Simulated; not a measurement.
Ti:
```cif
data_Ti3
_chemical_formula_sum 'Ti3'
_space_group_name_H-M_alt 'P6/mmm'
_space_group_IT_number 191
_space_group_name_Hall '-P 6 2'
_cell_length_a 4.51424
_cell_length_b 4.51424
_cell_length_c 2.79897
_cell_angle_alpha 90.000
_cell_angle_beta 90.000
_cell_angle_gamma 120.000
loop_
_atom_site_label
_atom_site_type_symbol
_atom_site_symmetry_multiplicity
_atom_site_Wyckoff_symbol
_atom_site_fract_x
_atom_site_fract_y
_atom_site_fract_z
_atom_site_occupancy
Ti1 Ti 1 a 0.00000 0.00000 0.00000 1
Ti2 Ti 2 d 0.33333 0.66667 0.50000 1
```

Relaxed with PBEsol.

Decompose the optical modes at the zone centre into irreducible representations, and say which are infrared and Raman allowed.

Point group 6/mmm: Γ_opt = A2u + B1g + E1u + E2g. Infrared: A2u, E1u. Raman: E2g.

Assign frequencies (DFPT, PBEsol in a plane-wave PAW code).

B1g 134, E1u 166, E2g 189, A2u 222 cm⁻¹.

Subscripts of B labels follow the axes of the standard setting.

This is a known high-pressure phase of the composition, computed here at zero pressure and temperature. The PBEsol relaxation kept the symmetry of its start; its stability against distortions is not shown here. The run is not spin-polarised. As this level gives no gap, phonon frequencies hold no LO–TO term and depend on the k-mesh and smearing (Fermi–Dirac, 0.1 eV here).

Potentials: the earlier of the program's two PAW sets. The files were generated under PBE; for other functionals the program regenerates the frozen cores, and for LDA and PBEsol the local potential too.
